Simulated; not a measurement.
**Notes on a calculation: AcIn (NaTl-type structure)**

Computed with an electronic-structure code (plane waves, PAW, 600 eV cutoff): PBEsol, scalar-relativistic, no spin polarisation, Γ-centred 8×8×8 mesh, 0.05 eV Gaussian smearing. The datasets are the program's generated set soft_2.

This is a trial structure made by placing the elements on a prototype's sites, so it needn't be the stable form.

The first cell:

```xyz
4
Lattice="0.0000 4.1626 4.1626 4.1626 0.0000 4.1626 4.1626 4.1626 0.0000" Properties=species:S:1:pos:R:3 pbc="T T T"
Ac    6.2439    6.2439    6.2439
Ac    4.1626    4.1626    4.1626
In    0.0000    0.0000    0.0000
In    2.0813    2.0813    2.0813
```

The first steps of the search for zero pressure:

| run | level | k-mesh | kind | V (Å³/atom) | P (GPa) | gap on the mesh (eV) |
| --- | --- | --- | --- | --- | --- | --- |
| 1 | PBEsol | 8×8×8 | fixed cell | 36.06 | -3.2 | metal |
| 2 | PBEsol | 8×8×8 | fixed cell | 35.29 | -2.7 | metal |

Question: At which volume does PBEsol reach zero pressure?

Answer: 32.43 Å³/atom, about 10.1 % under the start.

The steps that followed:

| run | level | k-mesh | kind | V (Å³/atom) | P (GPa) | E − E(final) (meV/atom) | gap on the mesh (eV) |
| --- | --- | --- | --- | --- | --- | --- | --- |
| 3 | PBEsol | 8×8×8 | fixed cell | 33.52 | -1.1 | 4.1 | metal |
| 4 | PBEsol | 8×8×8 | fixed cell | 32.49 | -0.1 | 0.0 | metal |
| 5 | PBEsol | 8×8×8 | fixed cell | 32.43 | 0.0 | 0.0 | metal |

The final structure (symmetry read at 0.01 Å). The structure is cubic, space group Fd-3m (No. 227). Conventional cell: a = 8.035 Å, b = 8.035 Å, c = 8.035 Å, α = 90.00°, β = 90.00°, γ = 90.00°. Ac (site symmetry -43m) is surrounded by 4 In at 3.48 Å and 4 Ac at 3.48 Å. Around In (site symmetry -43m) lie 4 Ac at 3.48 Å and 4 In at 3.48 Å. (Shells end 15 % past the nearest neighbour.)

At the final geometry the gap, band path included, is zero (metallic). The equation of state gives B0 = 37 GPa. Against the elements' standard states, run alike and uncorrected, the formation energy is -0.01 eV/atom. The runs in the table took roughly 3 core-minutes.

The equation of state has an unusual shape (B0′ outside 2.8 to 7.5), so B0 is less sure. Spin–orbit coupling, which matters for such heavy elements, is left out. A displaced or strained copy of the relaxed cell lay 0.6 meV/atom lower, so on this mesh the structure isn't a minimum; in a metal a finer mesh can change so small a difference.
